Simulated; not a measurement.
Si2BN:
```cif
data_B3N3Si6
_chemical_formula_sum 'B3 N3 Si6'
_space_group_name_H-M_alt 'R3m :H'
_space_group_IT_number 160
_space_group_name_Hall 'R 3 -2"'
_cell_length_a 3.09127
_cell_length_b 3.09127
_cell_length_c 16.29844
_cell_angle_alpha 90.000
_cell_angle_beta 90.000
_cell_angle_gamma 120.000
loop_
_atom_site_label
_atom_site_type_symbol
_atom_site_symmetry_multiplicity
_atom_site_Wyckoff_symbol
_atom_site_fract_x
_atom_site_fract_y
_atom_site_fract_z
_atom_site_occupancy
B1 B 3 a 0.00000 0.00000 0.98473 1
N1 N 3 a 0.00000 0.00000 0.88677 1
Si1 Si 3 a 0.00000 0.00000 0.50996 1
Si2 Si 3 a 0.00000 0.00000 0.36851 1
```
(The calculation used a cell of 4 atoms; values per cell refer to that cell.)

Relaxed with PBEsol.

Problem. Decompose the optical modes at the zone centre into irreducible representations, and say which are infrared and Raman allowed.

Solution. Point group 3m: Γ_opt = 3A1 + 3E. Infrared: A1, E. Raman: A1, E.

Problem. Assign frequencies (DFPT, DFT-PBEsol with PAW potentials).

Solution. E 141, A1 502, E 511, A1 540, E 672, A1 760 cm⁻¹.

The start of the workflow was typed in or built on a structure type; neither database checked (COD, Materials Project) lists it. Its standing as an ambient phase is unchecked. Symmetry was held in the PBEsol relaxation; its stability against distortions is not shown here. As this level gives no gap, phonon frequencies hold no LO–TO term and depend on the k-mesh and smearing (Fermi–Dirac, 0.1 eV here).

Potentials: the earlier of the program's two PAW sets. The files were generated under PBE; for other functionals the program regenerates the frozen cores, and for LDA and PBEsol the local potential too.
